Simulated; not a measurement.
AlP:
```
AlP
1.0
    0.00000     2.73789     2.73789
    2.73789     0.00000     2.73789
    2.73789     2.73789     0.00000
P Al
1 1
Cartesian
  4.10683   4.10683   4.10683
  0.00000   0.00000   0.00000
```

Relaxed with HSE06. Special points in fractions of this cell's reciprocal vectors: Γ (0.000, 0.000, 0.000); X (0.500, 0.000, 0.500); U (0.625, 0.250, 0.625); K (0.375, 0.375, 0.750); L (0.500, 0.500, 0.500); W (0.500, 0.250, 0.750).

### Question
List the band energies nearest the valence-band maximum at these points for HSE06 in a plane-wave PAW code.

### Answer
In eV from the valence-band maximum; about four levels below and three above (degenerate sets whole), none deeper than 8.9 eV; points with the same levels are listed once.

| k | below | above |
|---|---|---|
| Γ | 0.00 0.00 0.00 | 4.17 5.49 5.49 5.49 |
| X | -5.81 -2.29 -2.29 | 2.28 3.24 12.38 12.38 |
| U | -5.49 -3.69 -1.88 | 3.20 6.03 9.62 |
| L | -6.04 -0.83 -0.83 | 3.63 5.74 5.74 |
| W | -5.37 -3.43 -3.01 | 5.14 7.00 7.07 |

Space group F-43m (zinc blende). The HSE06 relaxation kept the symmetry of its start. The hybrid was solved on a coarse mesh, the path and, where they were found, the r²SCAN edge points; its band edges are the extreme levels among these.

Potentials: the later of the program's two PAW sets.
